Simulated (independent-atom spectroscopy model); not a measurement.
## X-ray reflectivity of MoS₂ / VO₂ / ZrO₂ / GaN

Model calculation of the specular X-ray reflectivity by Parratt recursion with Névot-Croce roughness and Henke factors; no beam divergence or background; θ is the grazing angle of incidence, not 2θ. Photon energy 8047.8 eV; layers from the top.

```
layer  density (g/cm³)  thickness (nm)  roughness of its top (nm)
 MoS₂             4.62            1.87                       0.57
  VO₂             4.08             3.1                       0.18
 ZrO₂             5.19            43.2                       0.69
  GaN             6.15       substrate                       0.36
```

| θ (°) | log₁₀ R |
| --- | --- |
| 0.07 | -0.01 |
| 0.09 | -0.01 |
| 0.11 | -0.02 |
| 0.13 | -0.02 |
| 0.15 | -0.03 |
| 0.17 | -0.03 |
| 0.19 | -0.04 |
| 0.21 | -0.04 |
| 0.23 | -0.05 |
| 0.25 | -0.06 |
| 0.27 | -0.08 |
| 0.29 | -0.11 |
| 0.31 | -0.22 |
| 0.33 | -0.49 |
| 0.35 | -1.12 |
| 0.37 | -1.15 |
| 0.39 | -1.74 |
| 0.41 | -1.55 |
| 0.43 | -1.81 |
| 0.45 | -2.22 |
| 0.47 | -1.98 |
| 0.49 | -2.09 |
| 0.51 | -2.49 |
| 0.53 | -2.36 |
| 0.55 | -2.24 |
| 0.57 | -2.46 |
| 0.59 | -2.67 |
| 0.61 | -2.47 |
| 0.63 | -2.42 |
| 0.65 | -2.62 |
| 0.67 | -2.77 |
| 0.69 | -2.61 |
| 0.71 | -2.56 |
| 0.73 | -2.73 |
| 0.75 | -2.89 |
| 0.77 | -2.78 |
| 0.79 | -2.71 |
| 0.81 | -2.83 |
| 0.83 | -3.02 |
| 0.85 | -2.99 |

The reflectivity stays below one half from 0.33° on. Away from its ends the grid shows 7 minima deeper than 0.02 in log₁₀ R, and log₁₀ R is -3.0 at 0.85°.
